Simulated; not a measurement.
In PBE in a plane-wave PAW code, ScPd in the CsCl type structure (Pm-3m) relaxes to a = 3.316 Å. Against the elements it lies at -0.89 eV/atom, with no fitted shifts.

Electronic character: metallic (no gap).

An equation-of-state fit gives a bulk modulus of 111 GPa.

The workflow started from an entry of the Crystallography Open Database (COD). Whether it is the stable phase at ambient conditions was not checked. Symmetry was held in the PBE relaxation; whether a distortion lowers the energy is not shown. No spin polarisation was allowed. The references are the lowest solids computed at this level, not always the standard phases. Scalar-relativistic: spin–orbit coupling is off unless named, which matters more the heavier the elements.

Potentials: the later of the program's two PAW sets.
